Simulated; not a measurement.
The relaxed structure here is a generated cell of TiC: the first start was made by placing the elements on the sites of a structure type, and the end was not matched to a known phase here, so it may be hypothetical. Known forms of TiC include space group No. 225.

A relaxed structure of TiC. Space group P4mm (No. 99). The numbers are results of PBEsol (plane waves to 420 eV, PAW, scalar-relativistic), not measurements.

Space group P4mm (No. 99); a = 2.8308 Å, b = 2.8308 Å, c = 2.4686 Å, α = 90.00°, β = 90.00°, γ = 90.00°

| atom | site | symmetry | x | y | z |
|---|---|---|---|---|---|
| C | 1b | 4mm | 0.5000 | 0.5000 | 0.6065 |
| Ti | 1a | 4mm | 0.0000 | 0.0000 | 0.9407 |

| Item | Result |
|---|---|
| Volume per atom | 9.89 Å³ |
| Density | 5.03 g/cm³ |
| Band gap | no gap (metallic) |
| Density of states at the Fermi level | about 0.30 states/eV/atom (0.05 eV Fermi–Dirac broadening, 16×16×19 k-mesh) |
| Shortest distances | C–Ti 2.16 Å; C–C 2.47 Å; Ti–Ti 2.47 Å |
| k-mesh | 16×16×19 |

Band energies at high-symmetry points (eV from the Fermi level; labels of this space group; no spin-orbit coupling), from −5 eV up to 2.8 eV:

| point | energies |
|---|---|
| Γ | -2.38 -1.80 0.38 0.38 2.63 |
| X | -2.43 -1.25 1.70 |
| M | -3.57 -3.57 -1.19 |
| Z | -1.39 -1.39 -0.33 |
| R | -4.13 -3.16 -0.37 0.63 0.92 |
| A | -4.36 |

No spin polarisation in the result.

The run could not lose the symmetry of its start: the end is stationary, and may be a saddle point rather than a minimum.

It was reached from a disturbed copy of a P4/mmm (No. 123) cell, against which it lies -0.04 eV/atom.
